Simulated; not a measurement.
One crystal and one scan (frozen-phonon scan) at two levels, PBEsol (plane waves to 420 eV, PAW, scalar-relativistic) and PBE (plane waves to 420 eV, PAW, scalar-relativistic), each from its own relaxed cell and on its own mesh. The cell shown is that of PBEsol.

CaF₂ (fluorite)

```yaml
crystal:
  lattice:
    - [0.00000, 2.71023, 2.71023]
    - [2.71023, 0.00000, 2.71023]
    - [2.71023, 2.71023, 0.00000]
  atoms:
    - { symbol: Ca, position: [0.00000, 0.00000, 0.00000] }
    - { symbol: F, position: [0.75000, 0.75000, 0.75000] }
    - { symbol: F, position: [0.25000, 0.25000, 0.25000] }
```

The atoms are displaced by Q × the pattern below (from a DFPT mode at Γ, largest move 1; Q in Å), at fixed cell. It is one choice among 3 degenerate patterns.

```tsv
atom	x	y	z
F2	0.000	0.000	1.000
F3	0.000	0.000	-1.000
```

Atoms not listed stay in place.

CaF2 was relaxed with its symmetry unable to fall. The relaxation of CaF2 began in Pca2_1 and ended in this group. Percentages come from the unrounded values. Both scans cover Q from -0.100 to 0.100 Å.

Results of PBEsol:

```
Quantity                                                                                                                                          Result
----------------------------------------------------------------------------------------  --------------------------------------------------------------
Lattice constant a (Å)                                                                                                                             5.420
Energy at Q = 0.100 Å (meV/cell)                                                                                                                    72.7
Harmonic wavenumber from the curvature (finite differences) (cm⁻¹ (negative: imaginary))                                                             319
Space group of the distorted cell                                                                                      Immm (No. 71), lowered from Fm-3m
Symmetry of the curve                                                                                                      even: the same for both signs
Shape of the curve                                                                        a single well with its minimum at or next to zero displacement
```

Problem. What does PBE give for the same quantities?

Solution. 
| quantity | PBE | PBEsol − PBE |
|---|---|---|
| Lattice constant a (Å) | 5.511 | -0.091 (-1.6 %) |
| Energy at Q = 0.100 Å (meV/cell) | 66.8 | +5.9 (+8.9 %) |
| Harmonic wavenumber from the curvature (finite differences) (cm⁻¹ (negative: imaginary)) | 306 | +13 (+4.3 %) |

PBEsol gives the higher value for: energy at Q = 0.100 Å; harmonic wavenumber from the curvature. PBEsol gives the lower value for: lattice constant a. Both give the same space group of the distorted cell: Immm (No. 71), lowered from Fm-3m.

(A displaced cell: forces are minus the slopes of the energy, force constants its curvatures, and phonons follow from these.)
